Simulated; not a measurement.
Data:

Hf₂SiN:
```yaml
crystal:
  lattice:
    - [3.17580, 0.00000, 0.00000]
    - [-1.58790, 2.75033, 0.00000]
    - [0.00000, 0.00000, 13.28079]
  atoms:
    - { symbol: Si, position: [0.33333, 0.66667, 0.75000] }
    - { symbol: Si, position: [0.66667, 0.33333, 0.25000] }
    - { symbol: Hf, position: [0.33333, 0.66667, 0.09575] }
    - { symbol: Hf, position: [0.66667, 0.33333, 0.59575] }
    - { symbol: Hf, position: [0.66667, 0.33333, 0.90425] }
    - { symbol: Hf, position: [0.33333, 0.66667, 0.40425] }
    - { symbol: N, position: [0.00000, 0.00000, 0.00000] }
    - { symbol: N, position: [0.00000, 0.00000, 0.50000] }
```

This is the PBEsol-relaxed structure.

Question: All from the unnamed program at the PBEsol level (PAW), unless another level is named. Estimate the electronic character.

Answer: metallic (no gap).

Question: What about the formation energy from the elements (no fitted shifts)?

Answer: -1.23 eV/atom.

Question: Next, the density of states at the Fermi level?

Answer: 0.34 states/eV per atom (mean over ±0.08 eV).

Space group P6_3/mmc. The start of the workflow was typed in or built on a structure type; neither database checked (COD, Materials Project) lists it. Its standing as an ambient phase is unchecked. The PBEsol relaxation kept the symmetry of its start; whether a distortion lowers the energy is not shown. No spin polarisation was allowed. The references are the lowest solids computed at this level, not always the standard phases (solids in place of the gases). Spin–orbit coupling is left out wherever it is not named.

Potentials: the earlier of the program's two PAW sets. The files were generated under PBE; for other functionals the program regenerates the frozen cores, and for LDA and PBEsol the local potential too.
